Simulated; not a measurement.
input.yaml

```yaml
crystal:
  lattice:
    - [4.0105548529, 0.0, 0.0]
    - [0.0, 4.0105548529, 0.0]
    - [0.0, 0.0, 4.0105548529]
  atoms:
    - { symbol: Hf, position: [0.0, 0.0, 0.0] }
    - { symbol: Os, position: [0.5, 0.5, 0.0] }
    - { symbol: Os, position: [0.5, 0.0, 0.5] }
    - { symbol: Os, position: [0.0, 0.5, 0.5] }
basis:
  ecutwfc: 420
kpoints:
  mp_grid: { grid: [10, 10, 10] }
hamiltonian:
  xc: pbe
scf:
  occupations: { method: gaussian, width: 0.1 }
output:
  forces: true
  stress: true
  eigenvalues: true
```

Command:
```bash
dft run input.yaml --threads 1 --pin off --max-ram 1331MiB --backend cpu --events-out ev --progress --plain --runs-dir out
```

Theory: DFT PBE, scalar-relativistic, plane waves, PAW.

From the run's log, abridged:

```
Pseudopotentials: kind: paw
Pseudopotential: Hf, paw, valence charge 26, recommended cutoff 420 eV (normal)
Pseudopotential: Os, paw, valence charge 16, recommended cutoff 420 eV (normal)
Functional definition: PBE
Crystal: 4 atoms, lattice volume = 64.508 Å³
Basis set: ecut = 420 eV, 1237 PW (Γ), exchange–correlation on 54×54×54 points (8 copies of the dense FFT grid, shifted against one another)
Bands: 45, of which v1, the nominal top of the filled ones, is band 37 counted from 1 (36 counted from 0)
Symmetry: 48 space group operations
Space group: Pm-3m (ITA 221), of the structure as read, at distance tolerance 4.0e-5 Å
k-points: 56 of 1000
Initial density: superposition of atomic densities (neutral atoms: chi_scale 0, normalization atom), corrected by the library's trained network
Initial wavefunctions: pseudopotential atomic-orbital guess
Functional: x = pbe(κ = 0.804, μ = 0.21951497), c = pbe(β = 0.06672455)
SCF iter   1: F=—  HF=-49875.203646 eV  |F-HF|=—  |Δ(HF+E_count)|=         —  Δρ=5.56e-3  dr2=1.11e-2  ethr=1.77e-3  ⟨swp⟩=4.5  Hψ=7446  notcnv=0  defer=3
SCF iter   2: F=—  HF=-49875.204666 eV  |F-HF|=—  |Δ(HF+E_count)|=   1.02e-3  Δρ=2.94e-3  dr2=3.13e-3  ethr=1.51e-5  ⟨swp⟩=2.0  Hψ=3634  notcnv=0  defer=17
SCF iter   3: F=—  HF=-49875.204536 eV  |F-HF|=—  |Δ(HF+E_count)|=   1.30e-4  Δρ=4.81e-4  dr2=1.43e-4  ethr=4.22e-6  ⟨swp⟩=2.0  Hψ=3592  notcnv=0  defer=18
SCF iter   4: F=—  HF=-49875.204400 eV  |F-HF|=—  |Δ(HF+E_count)|=   1.36e-4  Δρ=2.68e-4  dr2=4.58e-5  ethr=1.93e-7  ⟨swp⟩=2.4  Hψ=4330  notcnv=0  defer=18
SCF iter   5: F=—  HF=-49875.204408 eV  |F-HF|=—  |Δ(HF+E_count)|=   7.80e-6  Δρ=7.92e-5  dr2=3.91e-6  ethr=6.19e-8  ⟨swp⟩=2.0  Hψ=3169  notcnv=0  defer=18
SCF iter   6: F=—  HF=-49875.204407 eV  |F-HF|=—  |Δ(HF+E_count)|=   1.09e-6  Δρ=1.76e-5  dr2=1.52e-7  ethr=5.28e-9  ⟨swp⟩=2.1  Hψ=3644  notcnv=0  defer=18
SCF iter   7: F=-49875.204407 eV  HF=-49875.204407 eV  |F-HF|=8.00e-10  |Δ(HF+E_count)|=   2.00e-8  Δρ=3.50e-6  dr2=4.82e-9  ethr=1.35e-10  ⟨swp⟩=7.4  Hψ=8764  notcnv=0
SCF 1 converged in 7 iterations: F = -49875.204407 eV  dr2 = 4.82e-9
SCF converged after 7 iterations
Free energy (F): -49875.204407 eV
Harris-Foulkes:  -49875.204407 eV  (|F-HF|=8.00e-10)
Internal energy: -49875.176377 eV  (E = F + TS)
E sigma→0 (E₀):  -49875.190392 eV
Entropy (-TS):   -0.028030 eV (-7.008 meV/atom)
Fermi energy:    23.025634 eV
--- Per-component energies (eV) ---
  E_band       = -154.155093
  E_kinetic    = 2108.660513
  E_local      = -7510.954987  (includes V_loc(G=0)·N_el)
  E_nonlocal   = -1249.754139
  E_hartree    = 3411.216475
  E_xc         = -1099.273035
  E_vxc        = -1117.042361  (∫ρ·V_xc dr)
  E_paw        = -33963.478907  (= ΣΔE_a)
  E_vpaw       = 792.503603  (= ΣTr[D̂ρ^β])
  E_aug_tail   = -0.000181  (compensation charges beyond the density's cutoff)
  E_ewald      = -11571.592117
  E_smearing   = -0.028030  (= −TS)
--- Forces (eV/Å), atoms counted from 1 ---
  atom   1  Hf     0.00000000     0.00000000     0.00000000
  atom   2  Os     0.00000000     0.00000000     0.00000000
  atom   3  Os     0.00000000     0.00000000     0.00000000
  atom   4  Os     0.00000000     0.00000000     0.00000000
--- Stress (GPa, compression-positive) ---
       -6.838501       0.000000       0.000000
        0.000000      -6.838501       0.000000
        0.000000       0.000000      -6.838501
  P = ⅓ Tr σ = -6.8385 GPa (-68.385 kbar)
--- Band table (eV; the first three rows and the last of 56) ---
  k-point 0: bands = ["-62.6671", "-62.6145", "-62.6145", "-37.9146", "-22.3248", "-22.3248", "-22.3248", "-21.9757", "-21.9757", "-21.9757", "-21.8663", "-21.8663", "-21.8663", "-6.6461", "-6.6461", "-6.6461", "12.1411", "12.1411", "12.1411", "12.1445", "12.1445", "12.1445", "12.1513", "13.9995", "17.2398", "17.3931", "17.3931", "18.0611", "18.0611", "18.0611", "21.6033", "21.6033", "21.6033", "23.9151", "23.9151", "25.3995", "25.9637", "25.9637", "25.9637", "25.9882", "25.9882", "25.9882", "28.2877", "28.2877", "29.9897"]
  k-point 1: bands = ["-62.6660", "-62.6156", "-62.6145", "-37.9146", "-22.3189", "-22.3189", "-22.3146", "-21.9776", "-21.9776", "-21.9763", "-21.8775", "-21.8705", "-21.8705", "-6.6538", "-6.6477", "-6.6477", "12.1398", "12.1406", "12.1406", "12.1429", "12.1444", "12.1444", "12.1506", "14.1436", "17.3260", "17.4731", "17.5128", "18.1207", "18.1576", "18.1576", "21.4938", "21.6700", "21.6700", "23.7739", "23.9346", "24.8309", "24.8309", "25.2361", "25.3661", "25.9642", "26.8123", "26.8123", "28.1755", "28.2406", "29.9664"]
  k-point 2: bands = ["-62.6627", "-62.6189", "-62.6144", "-37.9147", "-22.3022", "-22.3022", "-22.2850", "-21.9839", "-21.9839", "-21.9780", "-21.9097", "-21.8812", "-21.8812", "-6.6739", "-6.6520", "-6.6520", "12.1365", "12.1388", "12.1395", "12.1395", "12.1442", "12.1442", "12.1488", "14.5642", "17.5137", "17.7322", "17.8582", "18.2949", "18.4441", "18.4441", "21.1925", "21.8494", "21.8494", "23.3731", "23.6650", "23.6650", "23.9687", "24.0920", "24.7650", "25.9657", "26.8531", "26.8531", "27.8324", "27.8844", "29.9125"]
  k-point 55: bands = ["-62.6318", "-62.6318", "-62.6318", "-37.9129", "-22.5255", "-22.2180", "-22.2180", "-22.2180", "-21.9531", "-21.9531", "-21.8203", "-21.8203", "-21.8203", "-6.6711", "-6.6711", "-6.6711", "12.1396", "12.1396", "12.1396", "12.1446", "12.1446", "12.1446", "12.1478", "17.0454", "17.0454", "17.0454", "17.5624", "20.7893", "20.7893", "20.7893", "21.4372", "21.4372", "21.4372", "22.1801", "22.1801", "23.0261", "23.9363", "23.9363", "23.9363", "25.4199", "25.4199", "25.4199", "27.6059", "27.6059", "27.6059"]
```

The run converged.

Spin–orbit coupling is left out, which can shift energies with elements as heavy as these.

Time and hardware: the PBE single point behind this (4 atoms in its input) took 24 s on one thread (processor not recorded). The program was a development build.
